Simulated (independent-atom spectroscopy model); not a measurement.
# Gd₃Se₃N: ion backscattering

Material: Gd₃Se₃N, density 7.169 g/cm³ (from a DFT-relaxed cell). Simulated ion backscattering from a thin film (Rutherford cross sections with L'Ecuyer screening, mean atomic weights, no energy loss or resonances); ideal resolution, and atoms about as light as the ion give no peak.

Conditions: 3 MeV ⁷Li ions, scattering angle 165°.

```
energy (keV)  assignment  relative intensity  kinematic factor  cross section (b/sr)
         343           N                0.23            0.1144                0.0375
        2114          Se                28.1            0.7045                  1.52
        2517          Gd               100.0            0.8390                  5.40
```

Q: How do the shares of the listed intensity compare with the atomic fractions?

A: Gd: 77.9 % of the intensity, 42.9 % of the atoms; Se: 21.9 % of the intensity, 42.9 % of the atoms; N: 0.2 % of the intensity, 14.3 % of the atoms. The Rutherford cross section grows roughly as Z².
